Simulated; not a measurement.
The relaxed structure here is a generated cell of WC: the first start was made by placing the elements on the sites of a structure type, and the end was not matched to a known phase here, so it may be hypothetical. Known forms of WC include space group No. 187.

One stationary structure of WC. Method: r2SCAN (plane waves to 500 eV, PAW, scalar-relativistic).

```cif
data_C3W3
_chemical_formula_sum 'W3 C3'
_space_group_name_H-M_alt 'P 1'
_space_group_IT_number 1
_cell_length_a 5.24763
_cell_length_b 5.24763
_cell_length_c 3.10174
_cell_angle_alpha 90.000
_cell_angle_beta 90.000
_cell_angle_gamma 120.000
loop_
_space_group_symop_operation_xyz
  'x, y, z'
loop_
_atom_site_label
_atom_site_type_symbol
_atom_site_fract_x
_atom_site_fract_y
_atom_site_fract_z
_atom_site_occupancy
W1 W 0.50000 0.00000 0.00000 1
W2 W 0.50000 0.50000 0.00000 1
W3 W 0.00000 0.50000 0.00000 1
C1 C 0.00000 0.00000 0.00000 1
C2 C 0.33333 0.66667 0.50000 1
C3 C 0.66667 0.33333 0.50000 1
```

Determine the symmetry and give the standard cell with its independent sites.

Space group P6/mmm (No. 191); a = 5.2476 Å, b = 5.2476 Å, c = 3.1017 Å, α = 90.00°, β = 90.00°, γ = 120.00°

| atom | site | symmetry | x | y | z |
|---|---|---|---|---|---|
| W | 3f | mmm | 0.0000 | 0.5000 | 0.0000 |
| C | 1a | 6/mmm | 0.0000 | 0.0000 | 0.0000 |
| C | 2d | -6m2 | 0.3333 | 0.6667 | 0.5000 |

Give the shortest distances between elements (the closest pairs, up to four, under 3.6 Å).

C–W 2.17 Å; W–W 2.62 Å; C–C 3.03 Å.

```json
{
 "volume_per_atom": "12.33 Å³",
 "density": "13.19 g/cm³",
 "band_gap": "zero (metallic)",
 "Density of states at the Fermi level": "about 0.64 states/eV/atom (0.05 eV Fermi–Dirac broadening, 10×10×15 k-mesh)"
}
```

No spin polarisation in the result.

The run could not lower the symmetry of its start; a shaken copy of this end point relaxes with r2SCAN to P-6m2 (No. 187), 1.33 eV/atom lower.
